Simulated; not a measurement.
SiS2:
```xyz
6
Lattice="-3.1950 5.5631 2.7960 3.1950 -5.5631 2.7960 3.1950 5.5631 -2.7960" Properties=species:S:1:pos:R:3 pbc="T T T"
S      2.0392     4.4106     2.7960
S      1.1558    -1.1525     2.7960
S      2.0392     6.7156     0.0000
S      1.1558     1.1525     0.0000
Si     0.0000     0.0000     4.1940
Si     0.0000     0.0000     1.3980
```

Relaxed with PBE. Special points in fractions of this cell's reciprocal vectors: Γ (0.000, 0.000, 0.000); X (0.500, -0.500, 0.500); F0 (0.332, -0.332, 0.668); Σ0 (-0.332, 0.332, 0.332); Λ0 (0.313, 0.313, -0.313); G0 (0.687, -0.313, 0.313); R (0.000, 0.500, 0.000); W (0.250, 0.250, 0.250); S (0.500, 0.000, 0.000); T (0.000, 0.000, 0.500).

Question: List the band energies nearest the valence-band maximum at these points for the unnamed program at the PBE level (PAW).

Answer: In eV from the valence-band maximum; about four levels below and three above (degenerate sets whole), none deeper than 8.9 eV; points with the same levels are listed once.

```json
[
 {"k": "Γ", "below": "-1.62 -1.09 -1.04 -0.12", "above": "3.89 3.99 4.18"},
 {"k": "X", "below": "-1.71 -1.64 -1.30 -0.06", "above": "3.39 4.40 4.80"},
 {"k": "F0", "below": "-1.72 -1.50 -1.20 -0.01", "above": "3.68 4.32 4.89"},
 {"k": "Λ0", "below": "-1.25 -0.82 -0.81 -0.65", "above": "3.12 3.64 4.67"},
 {"k": "R", "below": "-0.79 -0.79 -0.74 -0.74", "above": "3.40 3.40 4.72 4.72"},
 {"k": "W", "below": "-0.79 -0.79 -0.75 -0.75", "above": "3.40 3.40 4.67 4.67"},
 {"k": "S", "below": "-0.97 -0.97 -0.68 -0.68", "above": "3.39 3.39 4.84 4.84"},
 {"k": "T", "below": "-1.66 -1.39 -1.17 0.00", "above": "3.90 4.62 4.66"}
]
```

Space group Ibam. The cell was relaxed with PBE under the symmetry of its start. The volume lies over 15 % above that of the usual cell of this phase: another minimum, or an error of the functional. A crystal of weakly bound chains computed without a dispersion correction: the cell and the soft elastic constants depend strongly on that.

Potentials: the later of the program's two PAW sets.
